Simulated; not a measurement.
## A decomposition energy, worked out: MgH2Ir2

Method: DFT PBE, scalar-relativistic, plane waves, PAW. Settings: cutoff 420 eV, Γ-centred meshes spaced at most about 0.3 Å⁻¹, and about 0.25 Å⁻¹ or finer for metals (2π included), Gaussian smearing. No spin polarisation.

Energies over the elements count from the elements' standard structures at the same level (H₂ as a molecule), with no fitted energy shifts.

All energies are static (0 K, no zero-point motion). These runs have no spin–orbit coupling, which can matter for Ir. With hydrogen, zero-point motion can shift formation energies by some tens of meV/atom.

A trial structure of MgH2Ir2 (reached from: AlCo2Si2 type (P-3m1); relaxed: space group P-3m1 (No. 164), a = 4.312 Å, c = 3.441 Å) has a formation energy of 0.337 eV/atom. At its composition the lowest mixture among the elements and 5 reference phases computed alike (others may be missing) consists of these:

```tsv
phase	source	ΔE_f (eV/atom)
H2 (gas)	element	0.000
Ir (solid)	element	0.000
Mg2Ir3 (C2/m)	Materials Project	-0.334
```

Q: Write the balanced decomposition and find its energy per atom, per formula unit and per mole of formula units.

A: Balancing Mg, H and Ir gives 2 MgH2Ir2 → 2 H2 + Ir + Mg2Ir3. The left side holds 10 atoms, and the products take 4/10 (H2), 1/10 (Ir) and 5/10 (Mg2Ir3) of them. The mixture therefore lies at 4/10 × (0.000) + 1/10 × (0.000) + 5/10 × (-0.334) = -0.167 eV/atom. The reaction energy is -0.167 − (0.337) = -0.504 eV/atom. Times 5 atoms that is -2.520 eV per MgH2Ir2, and times 96.485 it is -243 kJ per mole of MgH2Ir2. Decomposition is downhill, so the trial structure is unstable against this mixture. Entropy of the gas would favour the products further at finite temperature.
